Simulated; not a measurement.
NiGe:
```
NiGe
1.0
    2.92916     0.00000     0.00000
    0.00000     2.92916     0.00000
    0.00000     0.00000     2.92916
Ni Ge
1 1
Direct
  0.00000   0.00000   0.00000
  0.50000   0.50000   0.50000
```

Relaxed with PBEsol. Special points in fractions of this cell's reciprocal vectors: Γ (0.000, 0.000, 0.000); X (0.000, 0.500, 0.000); M (0.500, 0.500, 0.000); R (0.500, 0.500, 0.500).

Problem. List the band energies nearest the Fermi level at these points for the unnamed program at the PBEsol level (PAW).

Solution. In eV from the Fermi level; about four levels below and three above (degenerate sets whole), none deeper than 8.9 eV; … stands for higher levels left out; points with the same levels are listed once.

| k | below | above |
|---|---|---|
| Γ | -3.25 -3.25 -1.73 -1.73 -1.73 | 2.58 2.58 2.58 |
| X | -2.68 -2.68 -1.69 -1.01 | 7.02 7.02 9.27 |
| M | -2.19 -2.19 -1.21 -0.11 | 1.29 7.51 … |
| R | -5.14 -5.14 -5.14 -3.93 -1.18 -1.18 | 2.13 2.13 2.13 |

Space group Pm-3m (CsCl type). A made-up cell: these elements were put on the sites of a structure type; neither database checked (COD, Materials Project) lists it. COD files the formula under space group No. 62, so this cell is another polymorph or a model. Whether it is the stable phase at ambient conditions was not checked. Symmetry was held in the PBEsol relaxation; of distortions, only those at the zone centre were tested. The workflow began spin-polarised and lost its moments. Scalar-relativistic: spin–orbit coupling is off unless named, which matters more the heavier the elements.

Potentials: the earlier of the program's two PAW sets. The files were generated under PBE; for other functionals the program regenerates the frozen cores, and for LDA and PBEsol the local potential too.
